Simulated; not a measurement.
Reading a calculation: antiNiAs-structured AcP

Computed with an electronic-structure code (plane waves, PAW, 600 eV cutoff): PBE, scalar-relativistic, no spin polarisation, Γ-centred 10×10×6 mesh, 0.05 eV Gaussian smearing. The datasets are the program's generated set soft_2.

The structure was built from a prototype; whether the compound forms in it isn't claimed.

The relaxed structure (symmetry read at 0.01 Å). The structure is hexagonal, space group P6_3/mmc (No. 194). The conventional cell has a = 4.327 Å, b = 4.327 Å, c = 7.555 Å, α = 90.00°, β = 90.00°, γ = 120.00°. Ac (site symmetry -6m2) is surrounded by 6 P at 3.13 Å. P (site symmetry -3m) is surrounded by 6 Ac at 3.13 Å. (Neighbours are counted to 15 % beyond the shortest distance.)

Problem. Should it be a metal or an insulator?

Solution. Formal charges Ac³⁺, P³⁻ balance and leave closed shells on every ion, yet the run finds no gap: the anions' valence bands overlap the cations' empty bands by 0.3 eV on the mesh. Semilocal functionals make gaps too small, by up to about 1 eV in such compounds, so the real crystal may have a narrow gap or be a semimetal.

Problem. How ionic is it?

Solution. Bader charges against formal ones: Ac +1.73 (+3), P −1.73 (−3). The cations give up 58 % of the formal charge; Bader charges stay under formal ones because the anions' density reaches into the cations' basins, the more so the higher the formal charge and the softer the anion.

Problem. How stiff is it, in energy terms?

Solution. B0·V0 = 63.9 GPa × 30.62 Å³ = 12.22 eV/atom sets the scale: near the minimum ΔE ≈ ½ B0 V0 x², with x = V/V0 − 1, and a pressure of 0.6 GPa squeezes the volume by about 1 %. At the ends of the curve: x = −5.5 % predicts 18.5 meV/atom and the run gives 20.3; x = +10.0 % predicts 61.2 meV/atom and the run gives 52.1. The lopsidedness is anharmonic: atoms resist being pushed together more than being pulled apart.

All results together:

```
Volume                                                : 30.62 Å³/atom
Band gap                                              : zero (semimetal)
Density of states at the Fermi level                  : about 0.03 states/(eV·atom) (so small a value isn't resolved on this mesh)
Bader charges                                         : Ac 1.73; P -1.73 e
f electrons (orthogonalised atomic orbitals)          : Ac 0.45
Formation energy from the elements (0 K, uncorrected) : -1.41 eV/atom
Bulk modulus (Birch–Murnaghan)                        : 64 GPa
Pressure derivative B0′                               : 4.0
```

These numbers lack spin–orbit coupling.

Wall time of the runs with 4 atoms in the input, where recorded: PBE fixed-volume relaxation (7 runs), 24 to 54 s each; PBE single point, 67 s. They ran on 2 threads of Arm Neoverse V1. Launch command: `dft run input.yaml --threads 2 --pin off --max-ram 3072MiB --backend cpu --events-out ev --progress --plain --runs-dir out`. This isn't a like-for-like benchmark. The hosts were shared, so the times are rough. The program was a development build.
